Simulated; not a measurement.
A run. Input:

Input:
```yaml
crystal:
  lattice:
    - [0.0, 3.4565201241, 3.4565201241]
    - [3.4565201241, 0.0, 3.4565201241]
    - [3.4565201241, 3.4565201241, 0.0]
  atoms:
    - { symbol: Y, position: [0.0, 0.0, 0.0] }
    - { symbol: Y, position: [0.25, 0.25, 0.25] }
kpoints:
  mp_grid: { grid: [10, 10, 10] }
  band_path:
    path:
      - [[0.0, 0.0, 0.0], [0.5, 0.0, 0.5], [0.625, 0.25, 0.625]]  # Γ-X-U
      - [[0.375, 0.375, 0.75], [0.0, 0.0, 0.0], [0.5, 0.5, 0.5], [0.5, 0.25, 0.75], [0.5, 0.0, 0.5]]  # K-Γ-L-W-X
    npoints: 18
hamiltonian:
  xc: r2scan
  pseudopotentials: { paw: { folder: ./paw }, kind: paw }
scf:
  n_extra_bands: 8
  convergence: { dr2_threshold: 0.0000000001 }
  occupations: { method: gaussian, width: 0.1 }
checkpoint: { write: metal.run }
output:
  forces: true
  stress: true
  eigenvalues: true
  cutoff_correction: 700 eV
  dos:
    e_range: [-15.0, 12.0]
    de: 0.05
    nscf_kmesh: { grid: [16, 16, 16] }
    projected: { site_lists: { cell: [Y] } }
```

Output (shortened):

```
Pseudopotential: Y, paw, valence charge 11
Functional definition: r2SCAN
Crystal: 2 atoms, lattice volume = 82.594 Å³
Basis set: ecut = 500 eV, 2085 PW (Γ), exchange–correlation on 144×144×144 points (64 copies of the dense FFT grid, shifted against one another)
Bands: 19, of which v1, the nominal top of the filled ones, is band 11 counted from 1 (10 counted from 0)
Symmetry: 48 space group operations
Space group: Fd-3m (ITA 227), of the structure as read, at distance tolerance 4.4e-5 Å
k-points: 47 of 1000
iter 1 solved again at ethr=3.65e-4 eV; its pass at ethr=3.10e-3 eV (dr2=8.02e-2 eV) is discarded
SCF iter   1: F=—  HF=-7715.126263 eV  |F-HF|=—  |Δ(HF+E_count)|=         —  Δρ=1.21e-2  dr2=7.99e-2  dr2_τ=6.43e-3  ethr=3.65e-4  ⟨swp⟩=1.0  Hψ=5437  notcnv=0
preconditioner: auto → Kerker (q_TF=auto, 2.188 Å⁻¹)
SCF iter   2: F=—  HF=-7715.205230 eV  |F-HF|=—  |Δ(HF+E_count)|=   7.90e-2  Δρ=7.28e-3  dr2=3.23e-2  dr2_τ=6.62e-4  ethr=3.63e-4  ⟨swp⟩=3.0  Hψ=1657  notcnv=0
SCF iter   3: F=—  HF=-7715.215081 eV  |F-HF|=—  |Δ(HF+E_count)|=   9.85e-3  Δρ=1.21e-3  dr2=1.59e-3  dr2_τ=8.54e-5  ethr=1.47e-4  ⟨swp⟩=3.0  Hψ=1772  notcnv=0
SCF iter   4: F=—  HF=-7715.216762 eV  |F-HF|=—  |Δ(HF+E_count)|=   1.68e-3  Δρ=4.55e-4  dr2=2.86e-4  dr2_τ=8.58e-6  ethr=7.25e-6  ⟨swp⟩=2.3  Hψ=1152  notcnv=0
SCF iter   5: F=—  HF=-7715.217064 eV  |F-HF|=—  |Δ(HF+E_count)|=   3.03e-4  Δρ=1.23e-4  dr2=2.59e-5  dr2_τ=2.08e-7  ethr=1.30e-6  ⟨swp⟩=3.0  Hψ=1356  notcnv=0
SCF iter   6: F=—  HF=-7715.217097 eV  |F-HF|=—  |Δ(HF+E_count)|=   3.27e-5  Δρ=4.55e-5  dr2=2.71e-6  dr2_τ=1.05e-7  ethr=1.18e-7  ⟨swp⟩=2.1  Hψ=1078  notcnv=0
SCF iter   7: F=—  HF=-7715.217105 eV  |F-HF|=—  |Δ(HF+E_count)|=   8.38e-6  Δρ=1.40e-5  dr2=1.44e-7  dr2_τ=1.07e-8  ethr=1.23e-8  ⟨swp⟩=3.6  Hψ=1486  notcnv=0
SCF iter   8: F=—  HF=-7715.217106 eV  |F-HF|=—  |Δ(HF+E_count)|=   6.49e-7  Δρ=5.73e-6  dr2=3.49e-8  dr2_τ=5.89e-10  ethr=6.55e-10  ⟨swp⟩=3.5  Hψ=1572  notcnv=0
SCF iter  10: F=-7715.217106 eV  HF=-7715.217106 eV  |F-HF|=2.27e-10  |Δ(HF+E_count)|=   7.40e-9  Δρ=1.86e-7  dr2=1.88e-11  dr2_τ=1.06e-12  ethr=1.00e-12  ⟨swp⟩=6.2  Hψ=2994  notcnv=0
the search or the solves at the SCF's close seem to have found levels that the self-consistency loop had missed (the run counts 3) …
SCF 1 converged in 10 iterations: F = -7715.217106 eV  dr2 = 1.88e-11
NSCF: frozen V_eff on 110 k-points
NSCF: frozen V_eff on 145 k-points
SCF converged after 10 iterations
Free energy (F): -7715.217106 eV
Harris-Foulkes:  -7715.217106 eV  (|F-HF|=2.27e-10)
Internal energy: -7715.196893 eV  (E = F + TS)
E sigma→0 (E₀):  -7715.207000 eV
Entropy (-TS):   -0.020213 eV (-10.106 meV/atom)
Estimated correction to a cutoff of 700 eV: -0.002413 eV
Fermi energy:    6.727666 eV
--- Per-component energies (eV) ---
  E_band       = -326.694056
  E_kinetic    = 630.673142
  E_local      = -1557.783476  (includes V_loc(G=0)·N_el)
  E_nonlocal   = 57.105362
  E_hartree    = 521.415306
  E_xc         = -344.062530
  E_vxc        = -456.254807  (∫ρ·V_xc dr)
  E_paw        = -5664.552556  (= ΣΔE_a)
  E_vpaw       = -68.948766  (= ΣTr[D̂ρ^β])
  E_aug_tail   = 0.000009  (compensation charges beyond the density's cutoff)
  E_vtau       = 25.683894  (kinetic-family band-sum trace: ∫τ·v_τ [+ j·A + Jᵃ·Aᵃ] dr)
  E_ewald      = -1357.684246
  E_core_change = -0.307905  (= ΣΔE_core)
  E_smearing   = -0.020213  (= −TS)
  E_closure    =  0.000000  (closes the sum)
  Σ components = -7715.217106   (vs F -7715.217106, Δ=0.00e0)
  [band-id]    e_kinetic+e_local+e_nonlocal+2·e_hartree+e_vxc+e_vpaw+e_augmentation_tail+e_vtau = -326.694028   (vs E_band -326.694056, Δ=2.79e-5)
--- Forces (eV/Å), atoms counted from 1 ---
  atom   1  Y      0.00000000     0.00000000     0.00000000
  atom   2  Y      0.00000000     0.00000000     0.00000000
  max |Σ_I F_I| component: 8.33e-17 eV/Å
--- Stress (GPa, compression-positive) ---
        0.001442       0.000000       0.000000
        0.000000       0.001442       0.000000
        0.000000       0.000000       0.001442
  P = ⅓ Tr σ = 0.0014 GPa (0.014 kbar)
--- Band table (eV; the first three rows and the last of 47) ---
  k-point 0: bands = ["-38.1724", "-37.8228", "-17.7555", "-17.7555", "-17.7555", "-17.0665", "-17.0665", "-17.0665", "2.8071", "6.5777", "6.5777", "7.3431", "7.3431", "7.3431", "8.9583", "8.9583", "8.9583", "12.1414", "12.1414"]
  k-point 1: bands = ["-38.1661", "-37.8293", "-17.7645", "-17.7645", "-17.7561", "-17.0673", "-17.0570", "-17.0570", "2.9384", "6.5107", "6.5107", "7.3310", "7.4798", "7.4798", "8.6818", "8.9336", "8.9336", "12.1107", "12.1107"]
  k-point 2: bands = ["-38.1485", "-37.8476", "-17.7868", "-17.7868", "-17.7579", "-17.0689", "-17.0333", "-17.0333", "3.3168", "6.4287", "6.4287", "7.3236", "7.6855", "7.6855", "8.0071", "8.9502", "8.9502", "12.0079", "12.0079"]
  k-point 46: bands = ["-37.9993", "-37.9993", "-17.9281", "-17.9281", "-17.4169", "-17.4169", "-16.8894", "-16.8894", "5.5593", "5.5593", "6.8528", "6.8528", "7.7303", "7.7303", "8.2986", "8.2986", "10.7389", "10.7389", "11.3724"]
```

Cost: very roughly 50 core-seconds on shared cores.

The start of the workflow was typed in or built on a structure type; neither database checked (COD, Materials Project) lists it. It is not the phase usual at ambient conditions (space group No. 194). Symmetry was held in the r²SCAN relaxation. At this level the phase is mechanically unstable. No spin polarisation was allowed. The volume moved by -21 % from the start of the relaxation. Scalar-relativistic: spin–orbit coupling is off unless named, which matters more the heavier the elements.

Potentials: the earlier of the program's two PAW sets. The files were generated under PBE; for other functionals the program regenerates the frozen cores, and for LDA and PBEsol the local potential too.

The program is a plane-wave DFT code.
